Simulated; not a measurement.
Co2Li5Nb5O18:
```xyz
30
Lattice="5.1215 0.0000 0.0000 -2.5607 4.4353 0.0000 0.0000 0.0000 13.8374" Properties=species:S:1:pos:R:3 pbc="T T T"
Co     0.0000     0.0000     2.8298
Co     0.0000     0.0000    13.6857
Li     2.5607     1.4784     0.6569
Li     2.5607     1.4784     7.6997
Li     0.0000     2.9569     5.3511
Li     0.0000     2.9569    12.3054
Li     0.0000     0.0000    10.0133
Nb     0.0000     2.9569     2.2457
Nb     2.5607     1.4784     4.6730
Nb     0.0000     0.0000     6.9718
Nb     0.0000     2.9569     9.2768
Nb     2.5607     1.4784    11.5871
O     -1.6748     3.1437     1.4551
O      0.9992     4.3139     1.4551
O     -0.8993     1.6251     3.7374
O      0.6756     1.4131     1.4551
O     -0.7037     4.4016     3.7374
O      1.6030     2.8439     3.7374
O      3.4762     0.1941     6.0361
O      0.9907     1.3278     6.0361
O      1.6440     3.1524     8.3422
O      3.2153     2.9135     6.0361
O     -0.6527     1.4354     8.3422
O     -0.9913     4.2829     8.3422
O      0.9124     1.6728    10.6504
O     -1.5682     2.8087    10.6504
O      1.6315     0.2020    12.9483
O      0.6558     4.3891    10.6504
O      1.9199     2.9214    12.9483
O      4.1308     1.3119    12.9483
```
The run is spin-polarised; directions of the spins, atom by atom: ↑ ↑ 0 0 0 0 0 0 0 0 0 0 0 0 0 0 0 0 0 0 0 0 0 0 0 0 ↑ 0 ↑ ↑.

Relaxed with r²SCAN. Special points in fractions of this cell's reciprocal vectors: Γ (0.000, 0.000, 0.000); M (0.500, 0.000, 0.000); K (0.333, 0.333, 0.000); A (0.000, 0.000, 0.500); L (0.500, 0.000, 0.500); H (0.333, 0.333, 0.500); H2 (0.333, 0.333, -0.500).

List the band energies nearest the valence-band maximum at these points for the unnamed program at the r²SCAN level (PAW).

In eV from the valence-band maximum; about four levels below and three above (degenerate sets whole), none deeper than 8.9 eV; points with the same levels are listed once.

| k | below | above |
|---|---|---|
| Γ ↑ | -0.95 -0.95 -0.64 -0.64 | 2.29 2.29 2.52 |
| M ↑ | -1.22 -1.09 -0.79 -0.62 | 2.23 2.47 2.61 |
| K ↑ | -1.29 -1.07 -0.74 -0.61 | 2.33 2.41 2.44 |
| A ↑ | -0.95 -0.95 -0.65 -0.65 | 2.32 2.32 2.53 |
| L ↑ | -1.20 -1.08 -0.79 -0.63 | 2.25 2.47 2.58 |
| H ↑ | -1.29 -1.07 -0.74 -0.61 | 2.32 2.40 2.43 |
| Γ ↓ | -1.26 -1.26 -0.06 -0.06 | 0.24 0.24 0.37 |
| M ↓ | -1.64 -1.33 -0.16 0.00 | 0.15 0.37 0.51 |
| K ↓ | -1.60 -1.47 -0.13 -0.05 | 0.21 0.34 0.44 |
| A ↓ | -1.25 -1.25 -0.06 -0.06 | 0.24 0.24 0.36 |
| L ↓ | -1.63 -1.34 -0.16 0.00 | 0.15 0.37 0.50 |
| H ↓ | -1.62 -1.48 -0.13 -0.05 | 0.21 0.34 0.44 |

Space group P3. The start of the workflow was typed in or built on a structure type; neither database checked (COD, Materials Project) lists it. Whether it is the stable phase at ambient conditions was not checked. The cell was relaxed with r²SCAN under the symmetry of its start; its stability against distortions is not shown here. Spin order of the final state: ferromagnetic. Both collinear starts had the two Co spins parallel and ended in this same state; antiparallel Co spins were not tried, so it is not a proven ground state. Other orbital occupations within this spin state were not tried. No Hubbard U is applied. Spin–orbit coupling is left out wherever it is not named.

Potentials: the later of the program's two PAW sets.
